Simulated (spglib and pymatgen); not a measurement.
# Ga$_{3}$Ni$_{2}$ in P-3m1

Space group P-3m1 (No. 164); a = b = 4.011 Å, c = 4.865 Å, α = β = 90.00°, γ = 120.00°

```
atom  site  symmetry       x       y       z
----  ----  --------  ------  ------  ------
Ga      2d       3m.  0.6667  0.3333  0.3600
Ga      1a      -3m.  0.0000  0.0000  0.0000
Ni      2d       3m.  0.3333  0.6667  0.1424
```

Generate every atomic position in the conventional cell.

5 atoms, in fractional coordinates:

```tsv
atom	x	y	z
Ga	0.3333	0.6667	0.6400
Ga	0.6667	0.3333	0.3600
Ga	0.0000	0.0000	0.0000
Ni	0.3333	0.6667	0.1424
Ni	0.6667	0.3333	0.8576
```

Structure: Materials Project mp-11397, relaxed with DFT. By spglib and pymatgen, symprec 0.01 Å.
